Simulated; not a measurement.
A run. Input:

Input:
```yaml
crystal:
  lattice:
    - [3.4542682893, -7.4990364322, 0.0]
    - [3.4542682893, 7.4990364322, 0.0]
    - [0.0, 0.0, 6.2195513307]
  atoms:
    - { symbol: Cs, position: [0.7874884042, 0.2125115958, 0.75] }
    - { symbol: Cs, position: [0.2125115958, 0.7874884042, 0.25] }
    - { symbol: Cs, position: [0.4172054791, 0.5827945209, 0.75] }
    - { symbol: Cs, position: [0.5827945209, 0.4172054791, 0.25] }
    - { symbol: P, position: [0.9428083679, 0.7439175556, 0.75] }
    - { symbol: P, position: [0.0571916321, 0.2560824444, 0.25] }
    - { symbol: P, position: [0.7439175556, 0.9428083679, 0.25] }
    - { symbol: P, position: [0.2560824444, 0.0571916321, 0.75] }
    - { symbol: Pd, position: [0.0, 0.0, 0.5] }
    - { symbol: Pd, position: [0.0, 0.0, 0.0] }
kpoints:
  mp_grid: { grid: [5, 5, 5] }
hamiltonian:
  xc: r2scan
  pseudopotentials: { kind: paw }
scf:
  occupations: { method: gaussian, width: 0.01 }
relax:
  f_tol: 0.01
  max_steps: 60
  cell: { stress_tol: 0.008 }
output: { eigenvalues: true }
```

Output (shortened):

```
Pseudopotential: Cs, paw, valence charge 9
Pseudopotential: P, paw, valence charge 5
Pseudopotential: Pd, paw, valence charge 18
Functional definition: r2SCAN
Crystal: 10 atoms, lattice volume = 322.219 Å³
Basis set: ecut = 500 eV, 8189 PW (Γ), exchange–correlation on 256×256×192 points (64 copies of the dense FFT grid, shifted against one another)
Bands: 56, of which v1, the nominal top of the filled ones, is band 46 counted from 1 (45 counted from 0)
Symmetry: 8 space group operations
Space group: Cmcm (ITA 63), of the structure as read, at distance tolerance 6.9e-5 Å
k-points: 27 of 125
SCF iter   1: F=—  HF=-39758.364455 eV  |F-HF|=—  |Δ(HF+E_count)|=         —  Δρ=5.92e-3  dr2=1.32e-1  dr2_τ=7.60e-2  ethr=1.77e-3  ⟨swp⟩=10.4  Hψ=8021  notcnv=0
preconditioner: auto → Resta (q_TF=auto, 2.214 Å⁻¹)
SCF iter   2: F=—  HF=-39758.454187 eV  |F-HF|=—  |Δ(HF+E_count)|=   8.97e-2  Δρ=3.79e-3  dr2=2.96e-2  dr2_τ=3.77e-3  ethr=1.44e-4  ⟨swp⟩=4.1  Hψ=3313  notcnv=0  defer=140
SCF iter   3: F=—  HF=-39758.450432 eV  |F-HF|=—  |Δ(HF+E_count)|=   3.76e-3  Δρ=1.67e-3  dr2=1.10e-2  dr2_τ=8.72e-4  ethr=3.21e-5  ⟨swp⟩=2.4  Hψ=2734  notcnv=0  defer=140
SCF iter   4: F=—  HF=-39758.449223 eV  |F-HF|=—  |Δ(HF+E_count)|=   1.21e-3  Δρ=3.30e-4  dr2=6.31e-4  dr2_τ=4.02e-5  ethr=1.19e-5  ⟨swp⟩=3.2  Hψ=2599  notcnv=0  defer=140
SCF iter   5: F=—  HF=-39758.449191 eV  |F-HF|=—  |Δ(HF+E_count)|=   3.19e-5  Δρ=1.10e-4  dr2=8.71e-5  dr2_τ=4.79e-6  ethr=6.86e-7  ⟨swp⟩=3.5  Hψ=2842  notcnv=0  defer=140
SCF iter   6: F=—  HF=-39758.449300 eV  |F-HF|=—  |Δ(HF+E_count)|=   1.09e-4  Δρ=4.60e-5  dr2=1.61e-5  dr2_τ=4.98e-7  ethr=9.47e-8  ⟨swp⟩=2.4  Hψ=2047  notcnv=0  defer=140
SCF iter   7: F=—  HF=-39758.449301 eV  |F-HF|=—  |Δ(HF+E_count)|=   7.96e-7  Δρ=7.50e-6  dr2=2.37e-7  dr2_τ=1.18e-8  ethr=1.75e-8  ⟨swp⟩=2.1  Hψ=2205  notcnv=0  defer=140
SCF iter   8: F=-39758.449301 eV  HF=-39758.449301 eV  |F-HF|=1.00e-9  |Δ(HF+E_count)|=   1.20e-7  Δρ=1.91e-6  dr2=1.34e-8  dr2_τ=9.96e-10  ethr=1.09e-10  ⟨swp⟩=15.9  Hψ=7999  notcnv=0
SCF 1 converged in 8 iterations: F = -39758.449301 eV  dr2 = 1.34e-8
relax step   1: F+E_penalty+E_count = -39758.44930114 eV  Δ(F+E_penalty+E_count) = +0.000e0 eV  max|allowed force component| = 1.141e-3 eV/Å  Δτ_max = 0.0000 Å  P =  0.000 GPa  Ω = 322.219 Å³  (8 SCF iters, dr2 threshold 1.00e-7 eV, accepted)
Crystal: 10 atoms, lattice volume = 322.219 Å³
iter 1 solved again at ethr=9.44e-8 eV; its pass at ethr=3.10e-3 eV (dr2=8.68e-5 eV) is discarded
SCF iter   1: F=—  HF=-39758.449194 eV  |F-HF|=—  |Δ(HF+E_count)|=         —  Δρ=1.97e-6  dr2=1.54e-8  dr2_τ=1.24e-9  ethr=9.44e-8  ⟨swp⟩=5.2  Hψ=13347  notcnv=0
preconditioner: auto → Resta (q_TF=auto, 2.214 Å⁻¹)
SCF iter   2: F=—  HF=-39758.449301 eV  |F-HF|=—  |Δ(HF+E_count)|=   1.07e-4  Δρ=1.12e-6  dr2=4.42e-9  dr2_τ=4.46e-10  ethr=1.67e-11  ⟨swp⟩=4.4  Hψ=3763  notcnv=0
SCF iter   3: F=—  HF=-39758.449301 eV  |F-HF|=—  |Δ(HF+E_count)|=   1.88e-9  Δρ=6.72e-7  dr2=1.78e-9  dr2_τ=9.71e-11  ethr=4.80e-12  ⟨swp⟩=2.0  Hψ=1968  notcnv=0
SCF iter   4: F=—  HF=-39758.449301 eV  |F-HF|=—  |Δ(HF+E_count)|=   1.21e-9  Δρ=2.42e-7  dr2=2.35e-10  dr2_τ=3.08e-11  ethr=1.94e-12  ⟨swp⟩=2.0  Hψ=2371  notcnv=0
SCF iter   5: F=—  HF=-39758.449301 eV  |F-HF|=—  |Δ(HF+E_count)|=  1.16e-10  Δρ=5.76e-8  dr2=1.03e-11  dr2_τ=6.05e-13  ethr=1.00e-12  ⟨swp⟩=2.1  Hψ=1935  notcnv=0
SCF iter   6: F=-39758.449301 eV  HF=-39758.449301 eV  |F-HF|=2.91e-11  |Δ(HF+E_count)|=  2.91e-11  Δρ=1.41e-8  dr2=9.90e-13  dr2_τ=5.30e-14  ethr=1.00e-12  ⟨swp⟩=8.2  Hψ=7170  notcnv=0
SCF 2 converged in 6 iterations: F = -39758.449301 eV  dr2 = 9.90e-13
relax step   2: F+E_penalty+E_count = -39758.44930114 eV  Δ(F+E_penalty+E_count) = -5.108e-9 eV  max|allowed force component| = 1.138e-3 eV/Å  Δτ_max = 0.0000 Å  P =  0.000 GPa  Ω = 322.219 Å³  stress off target by 5.05e-3 GPa  SCF on the basis re-selected at …
basis re-selected at this cell: Δ(F+E_penalty+E_count) = -5.108e-9 eV, ΔP = +0.000 GPa vs the last step
the relaxation is at rest under the 8 symmetry operations that the run kept from its start: a minimum is not shown …
SCF converged after 6 iterations
Free energy (F): -39758.449301 eV
Harris-Foulkes:  -39758.449301 eV  (|F-HF|=2.91e-11)
Internal energy: -39758.449301 eV  (E = F + TS)
E sigma→0 (E₀):  -39758.449301 eV
Fermi energy:    7.640263 eV
--- Per-component energies (eV) ---
  E_band       = -901.724614
  E_kinetic    = 1884.834030
  E_local      = -10235.887611  (includes V_loc(G=0)·N_el)
  E_nonlocal   = 682.812321
  E_hartree    = 4390.533829
  E_xc         = -1207.908827
  E_vxc        = -1282.673698  (∫ρ·V_xc dr)
  E_paw        = -30220.175220  (= ΣΔE_a)
  E_vpaw       = -805.706479  (= ΣTr[D̂ρ^β])
  E_aug_tail   = 0.000218  (compensation charges beyond the density's cutoff)
  E_vtau       = 73.829045  (kinetic-family band-sum trace: ∫τ·v_τ [+ j·A + Jᵃ·Aᵃ] dr)
  E_ewald      = -5051.590016
  E_core_change = -1.068025  (= ΣΔE_core)
  E_smearing   =  0.000000  (= −TS)
  E_closure    =  0.000000  (closes the sum)
  Σ components = -39758.449301   (vs F -39758.449301, Δ=0.00e0)
  [band-id]    e_kinetic+e_local+e_nonlocal+2·e_hartree+e_vxc+e_vpaw+e_augmentation_tail+e_vtau = -901.724516   (vs E_band -901.724614, Δ=9.74e-5)
--- Forces (eV/Å), atoms counted from 1 ---
  atom   1  Cs     0.00000000     0.00113762     0.00000000
  atom   2  Cs     0.00000000    -0.00113762     0.00000000
  atom   3  Cs     0.00000000     0.00073262     0.00000000
  atom   4  Cs     0.00000000    -0.00073262     0.00000000
  atom   5  P     -0.00074269     0.00010117     0.00000000
  atom   6  P      0.00074269    -0.00010117     0.00000000
  atom   7  P     -0.00074269    -0.00010117     0.00000000
  atom   8  P      0.00074269     0.00010117     0.00000000
  atom   9  Pd     0.00000000     0.00000000     0.00000000
  atom  10  Pd     0.00000000     0.00000000     0.00000000
  max |Σ_I F_I| component: 1.08e-19 eV/Å
--- Stress (GPa, compression-positive) ---
        0.002911       0.000000       0.000000
        0.000000       0.001344       0.000000
        0.000000       0.000000      -0.005053
  P = ⅓ Tr σ = -0.0003 GPa (-0.003 kbar)
--- Band table (eV; the first three rows and the last of 27) ---
  k-point 0: bands = ["-79.2958", "-79.2922", "-44.5291", "-44.4909", "-44.1961", "-44.1903", "-43.9293", "-43.8972", "-16.3471", "-16.2320", "-16.0118", "-15.9945", "-5.8364", "-5.1111", "-3.2072", "-3.1915", "-3.1542", "-3.0707", "-2.8184", "-2.6036", …
  k-point 1: bands = ["-79.2954", "-79.2926", "-44.5254", "-44.4944", "-44.1956", "-44.1908", "-43.9264", "-43.9004", "-16.3360", "-16.2428", "-16.0100", "-15.9961", "-5.7846", "-5.2131", "-3.1758", "-3.1435", "-3.1324", "-3.1126", "-2.8791", "-2.6516", …
  k-point 2: bands = ["-79.2945", "-79.2934", "-44.5156", "-44.5038", "-44.1941", "-44.1923", "-43.9186", "-43.9086", "-16.3069", "-16.2713", "-16.0055", "-16.0002", "-5.6394", "-5.4292", "-3.1826", "-3.1794", "-3.1153", "-3.0982", "-2.7480", "-2.7075", …
  k-point 26: bands = ["-79.2945", "-79.2934", "-44.5156", "-44.5038", "-44.1941", "-44.1923", "-43.9186", "-43.9086", "-16.3022", "-16.2754", "-16.0045", "-16.0016", "-5.6657", "-5.4291", "-3.2213", "-3.1480", "-3.1287", "-3.0849", "-2.7138", "-2.6947", …
--- Relaxed structure (1 steps of the walk, 1 accepted, 1 SCFs on fresh bases) ---
  F+E_penalty+E_count = -39758.44930114 eV   max|allowed force component| = 1.138e-3 eV/Å   (the final SCF, on the basis selected at the relaxed cell)
  cell:  # Å, volume = 322.2186 Å³
    - [3.4542682893, -7.4990364322, 0.0]
    - [3.4542682893, 7.4990364322, 0.0]
    - [0.0, 0.0, 6.2195513307]
  atoms:
    - { symbol: Cs, position: [0.7874884041999999, 0.21251159579999995, 0.7500000000000001] }
    - { symbol: Cs, position: [0.21251159579999995, 0.7874884041999999, 0.25000000000000006] }
    - { symbol: Cs, position: [0.4172054790999999, 0.5827945208999998, 0.7500000000000001] }
    - { symbol: Cs, position: [0.5827945208999998, 0.4172054790999999, 0.25000000000000006] }
    - { symbol: P, position: [0.9428083679000001, 0.7439175556, 0.7500000000000001] }
    - { symbol: P, position: [0.05719163209999996, 0.2560824444, 0.25000000000000006] }
    - { symbol: P, position: [0.7439175556, 0.9428083679000001, 0.25000000000000006] }
    - { symbol: P, position: [0.2560824444, 0.05719163209999996, 0.7500000000000001] }
    - { symbol: Pd, position: [0.0, 0.0, 0.5000000000000001] }
    - { symbol: Pd, position: [0.0, 0.0, 0.0] }
```

Cost: very roughly 4 core-minutes on shared cores.

The first step of the workflow began from a Materials Project structure, measured or hypothetical; the Crystallography Open Database copy checked does not list it. Whether it is the stable phase at ambient conditions was not checked. The cell was relaxed with r²SCAN under the symmetry of its start; its stability against distortions is not shown here. No spin polarisation was allowed. Spin–orbit coupling is left out wherever it is not named.

Potentials: the later of the program's two PAW sets.

The program is a plane-wave DFT code.
